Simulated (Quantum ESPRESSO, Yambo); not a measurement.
Band edges of two free-standing monolayers below the vacuum level, each at its own lattice constant, in eV (PBE in Quantum ESPRESSO, PseudoDojo potentials, no spin-orbit coupling; G0W0 in Yambo, 6 Ry block, truncated Coulomb term, stochastic integration of W):…

| layer | potentials | a (Å) | IP PBE | EA PBE | IP G0W0 | EA G0W0 |
|---|---|---|---|---|---|---|
| MoSe$_{2}$ | stringent | 3.283 | 5.26 | 3.71 | 5.20 | 2.95 |
| WSe₂ | stringent | 3.287 | 5.04 | 3.39 | 5.03 | 2.72 |

Problem. Align the vacuum levels: which band alignment and gap does the MoSe$_{2}$/WSe₂ stack get at each level, and what does the run on the stack give?

Solution. PBE: the highest valence edge is on WSe₂, the lowest conduction edge on MoSe$_{2}$: type II, gap 5.04 − 3.71 = 1.33 eV. G0W0: the highest valence edge is on WSe₂, the lowest conduction edge on MoSe$_{2}$: type II, gap 5.03 − 2.95 = 2.08 eV. The stack itself (a = 3.283 Å, relaxed with PBE+D3(BJ)) has a PBE gap of 1.17 eV (Γ → 50 % K-Γ) and a G0W0 gap of 1.52 eV. The rule leaves out the common lattice constant, hybridisation between the layers, the interface dipole and the screening of each layer by the other. The G0W0 alignment rests on single-edge shifts whose convergence wasn't tested. Without spin-orbit coupling, band edges of such heavy elements can be off by tenths of an eV.
